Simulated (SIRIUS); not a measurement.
Input and output of a self-consistent single point for WSe₂ (P6_3/mmc, 6 atoms in the cell; from Materials Project mp-1821, changed as shown) (SIRIUS).

Method: PBE, GBRV PBE ultrasoft pseudopotentials (plane waves; SIRIUS).

The change in words: lattice vector c scaled by 0.98. Reference geometry (P6_3/mmc):
```
WSe2
1.0
    3.31993     0.00000     0.00000
   -1.65996     2.87514     0.00000
    0.00000     0.00000    13.73719
W Se
2 4
Direct
  0.66667   0.33333   0.75000
  0.33333   0.66667   0.25000
  0.33333   0.66667   0.87100
  0.66667   0.33333   0.12900
  0.66667   0.33333   0.37100
  0.33333   0.66667   0.62900
```

Reference input (self-consistent single point, DFT, PBE, plane waves, GBRV PBE ultrasoft pseudopotentials): parameters.ngridk = 6 6 2; parameters.xc_functionals = [XC_GGA_X_PBE, XC_GGA_C_PBE]; parameters.gk_cutoff = 6.325 1/bohr; parameters.pw_cutoff = 14.143 1/bohr; parameters.smearing = fermi_dirac; parameters.smearing_width = 0.00183747 Ha; potentials = GBRV PBE ultrasoft pseudopotentials; parameters.electronic_structure_method = pseudopotential; parameters.num_bands = 31; parameters.num_mag_dims = 0; parameters.num_dft_iter = 100; parameters.energy_tol = 1e-07 Ha. This run's input differs from it in these lines:

```diff
@@ -34,3 +34,3 @@
       [-0.5000000361, 0.866025551, 0.0],
-      [0.0, 0.0, 4.1377953727]
+      [0.0, 0.0, 4.055039405]
     ],
```

Output, abridged:

```
[find] density tolerance         : 1e-06
[find] total energy tolerance    : 1e-07
[find] iter_solver_tol (initial) : 0.01
[find] iter_solver_tol (target)  : 1e-13
[find] num_dft_iter              : 100
Charges and magnetic moments
--------------------------------------------------------------------------------
total charge          : 52.000000
[find] | SCF iteration   0 out of 100|
[diagonalize] iterative solver tolerance (occupied, empty): 0.01 0.01
[diagonalize] average number of iterations: 2
[find] Charges and magnetic moments
[find] total charge          : 52.000000
[find] Energy
[find] smearing (-TS)                 :      -0.00000010
   [... lines left out ...]

[find] Charges and magnetic moments
[find] total charge          : 52.000000
[find] Energy
[find] smearing (-TS)                 :      -0.00000008
[find] Total energy                   :    -246.46046798 (Ha),    -492.92093596 (Ry)
[find] Free energy (E-TS)             :    -246.46046806 (Ha),    -492.92093611 (Ry)
[find] band gap (eV)                  :       1.07791405
[find] Efermi                         :       0.39458276
[find] iteration : 32, RMS (target) : 8.7246e-07 (1.0000e-06) , energy difference (target) : -2.2510e-11 (1.0000e-07)
[find] bands are converged : true
[find] iterative solver converged : false
[find] converged after 33 SCF iterations!
[find] Charges and magnetic moments
[find] total charge          : 52.000000
[find] Energy
[find] smearing (-TS)                 :      -0.00000008
[find] Total energy                   :    -246.46046798 (Ha),    -492.92093596 (Ry)
[find] Free energy (E-TS)             :    -246.46046806 (Ha),    -492.92093611 (Ry)
[find] band gap (eV)                  :       1.07791405
[find] Efermi                         :       0.39458276
[ground_state] === stress tensor components [kbar] ===
[ground_state] === stress_total ===
[ground_state]   -21.738792   -0.000000    0.000000
[ground_state]    -0.000000  -21.738787    0.000000
[ground_state]     0.000000    0.000000  -72.621023
[ground_state] ==== total Forces in Ha/bohr =====
[ground_state] atom:    0, force:      -0.0000000      0.0000000      0.0000000
[ground_state] atom:    1, force:       0.0000000     -0.0000000      0.0000000
[ground_state] atom:    2, force:      -0.0000000      0.0000000      0.0174494
[ground_state] atom:    3, force:       0.0000000     -0.0000000     -0.0174494
[ground_state] atom:    4, force:       0.0000000     -0.0000000      0.0174494
[ground_state] atom:    5, force:      -0.0000000      0.0000000     -0.0174494
```

The run converged in 33 iterations. SIRIUS prints the stress tensor with tension positive. Against the reference run the free energy rises by 15.3 meV/atom, the pressure goes from 0.85 to 3.87 GPa, the largest force goes from 0.289 to 0.897 eV/Å and the gap on the mesh goes from 1.223 to 1.078 eV.

Spin-orbit coupling is left out, which matters for bands and gaps with elements this heavy. The structure comes from a collection of computed structures, made at another level of theory; the collection holds predicted forms beside known ones.

Cost on one core: roughly 40 core-seconds.

The gap that the log prints is read on the run's mesh, which can miss the band edges or a crossing.
